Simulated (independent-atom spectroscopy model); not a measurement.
Model calculation of the specular X-ray reflectivity by Parratt recursion with Névot-Croce roughness and Henke factors; no beam divergence or background; θ is the grazing angle of incidence, not 2θ. Photon energy 17479.3 eV (λ = 0.7093 Å).

Q: A film of Ti lies on SiO₂ (density 2.2 g/cm³, roughness 0.64 nm). What thickness, density and surface roughness give this curve?

```
θ (°)  log₁₀ R
 0.08    -0.01
 0.11    -0.07
 0.14    -0.39
 0.17    -1.52
  0.2    -1.88
 0.23    -1.80
 0.26    -2.35
 0.29    -3.24
 0.32    -2.77
 0.35    -2.80
 0.38    -3.35
 0.41    -4.13
 0.44    -3.58
 0.47    -3.57
  0.5    -4.07
 0.53    -5.03
 0.56    -4.35
 0.59    -4.27
 0.62    -4.69
 0.65    -5.93
 0.68    -5.15
 0.71    -4.95
 0.74    -5.28
 0.77    -6.52
  0.8    -6.02
 0.83    -5.66
 0.86    -5.90
 0.89    -6.87
 0.92    -7.01
 0.95    -6.41
 0.98    -6.54
 1.01    -7.27
 1.04    -8.08
 1.07    -7.21
  1.1    -7.23
 1.13    -7.77
 1.16    -8.77
 1.19    -8.05
 1.22    -7.97
 1.25    -8.36
```

A: The curve was made with thickness 15.9 nm, density 4.12 g/cm³ and roughness 0.79 nm. In a fit the fringe spacing fixes the thickness, the fringe contrast, and the critical angle where the film's is the higher one, the density, and the decay at high angle the roughness. Three successive clear minima on this grid, from 0.92° to 1.16°, give λ/(2Δsin θ) ≈ 17 nm without a refraction correction.
